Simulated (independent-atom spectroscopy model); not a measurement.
Calculated: specular X-ray reflectivity by Parratt recursion with Névot-Croce roughness and Henke factors; no beam divergence or background; θ is the grazing angle of incidence, not 2θ. Photon energy 8047.8 eV (λ = 1.5406 Å).

Question: A film of NbN lies on Si (density 2.33 g/cm³, roughness 0.45 nm). What thickness, density and surface roughness give this curve?

```csv
θ (°),log₁₀ R
0.07,-0.01
0.09,-0.01
0.11,-0.01
0.13,-0.02
0.15,-0.02
0.17,-0.02
0.19,-0.03
0.21,-0.03
0.23,-0.04
0.25,-0.04
0.27,-0.05
0.29,-0.06
0.31,-0.07
0.33,-0.08
0.35,-0.11
0.37,-0.16
0.39,-0.42
0.41,-0.60
0.43,-1.12
0.45,-0.90
0.47,-1.39
0.49,-1.43
0.51,-1.24
0.53,-1.78
0.55,-1.95
0.57,-1.54
0.59,-1.78
0.61,-2.70
0.63,-2.03
0.65,-1.85
0.67,-2.25
0.69,-3.22
0.71,-2.29
0.73,-2.14
0.75,-2.55
0.77,-3.82
0.79,-2.61
0.81,-2.40
0.83,-2.72
0.85,-4.30
0.87,-3.03
0.89,-2.67
0.91,-2.84
0.93,-3.81
0.95,-3.61
0.97,-2.97
0.99,-2.98
1.01,-3.53
1.03,-4.64
1.05,-3.35
1.07,-3.16
1.09,-3.44
1.11,-4.57
1.13,-3.87
1.15,-3.42
1.17,-3.48
1.19,-4.03
1.21,-4.54
1.23,-3.77
1.25,-3.62
```

Answer: The curve was made with thickness 46.4 nm, density 7.81 g/cm³ and roughness 1 nm. In a fit the fringe spacing fixes the thickness, the fringe contrast, and the critical angle where the film's is the higher one, the density, and the decay at high angle the roughness. Three successive clear minima on this grid, from 1.03° to 1.21°, give λ/(2Δsin θ) ≈ 49 nm without a refraction correction.
